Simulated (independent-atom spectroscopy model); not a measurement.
**K₄V₅CuClO₁₅: ion backscattering**

Material: K₄V₅CuClO₁₅, density 2.729 g/cm³ (from a DFT-relaxed cell). Calculated for a thin film: kinematic factor at the mean atomic weight, Rutherford cross section in the laboratory frame with L'Ecuyer screening, area = atoms × cross section. Energy loss, isotope splitting and nuclear resonances are left out, resolution is ideal, and atoms about as light as the ion give no peak.

Conditions: 0.3 MeV ¹H ions, scattering angle 165°.

```
energy (keV)  assignment  relative intensity  kinematic factor  cross section (b/sr)
       234.1           O                36.3            0.7805                 0.944
       268.3          Cl                11.0            0.8943                  4.27
       271.1           K                54.7            0.9036                  5.33
       277.6           V               100.0            0.9252                  7.79
       281.9          Cu                31.7            0.9396                  12.3
```
